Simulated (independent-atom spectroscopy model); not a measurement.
## Bi₃Te₄Cl₅O₁₀: electron backscattering and penetration

Material: Bi₃Te₄Cl₅O₁₀, density 5.699 g/cm³ (from a DFT-relaxed cell). Monte Carlo simulation with 6000 electron tracks, free-atom Dirac elastic cross sections and the Joy-Luo stopping power; no straggling, secondaries or channelling.

Input settings:

```yaml
task: "sem"
elements: ["Bi", "Te", "Cl", "O"]
counts: [3, 4, 5, 10]
density: 5.699   # g/cm^3
beam_energy: [3, 7, 20]   # keV
tilt: 30   # deg
```

Beam tilt 30° from the normal.

```csv
beam (keV),backscatter coefficient,mean exit energy / beam energy,depth holding 99 % of tracks (nm),median deposition depth (nm),radius holding 90 % of exits (nm)
3,0.38,0.72,93,26,46
7,0.40,0.74,330,92,170
20,0.44,0.75,1600,460,910
```

Run: 0.95 s of CPU time on 1 thread of Intel(R) Xeon(R) Processor @ 2.60GHz (shared host), peak memory 0.87 GiB.
